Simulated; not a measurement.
### Question
Each is relaxed and computed with DFT-PBE with PAW potentials. Which is the only metal?
A. Sn3Ge, P-4m2 (Ge on 1a, Sn on 2g, Sn on 1c)
B. SiGe, R-3m (Si on 6c, Ge on 6c)
C. Si3Ge, P-4m2 (Si on 2g, Si on 1a, Ge on 1c)
D. Sn3O4, Pbam (Sn on 4h, Sn on 2c, O on 4g, O on 4h)

### Answer
A, Sn3Ge, P-4m2 (Ge on 1a, Sn on 2g, Sn on 1c). Sn3Ge: metal; Si3Ge: gap 0.39 eV (indirect); Sn3O4: gap 1.04 eV (indirect); SiGe: gap 0.38 eV (indirect). Typed or built starts, not in the databases checked: Sn3Ge, P-4m2 (Ge on 1a, Sn on 2g, Sn on 1c); Si3Ge, P-4m2 (Si on 2g, Si on 1a, Ge on 1c); Sn3O4, Pbam (Sn on 4h, Sn on 2c, O on 4g, O on 4h); SiGe, R-3m (Si on 6c, Ge on 6c). All cells were relaxed under the symmetry of their starts (and spin orders); stability against distortions was not tested throughout. Spin–orbit coupling is left out wherever it is not named.

Potentials: the earlier of the program's two PAW sets.
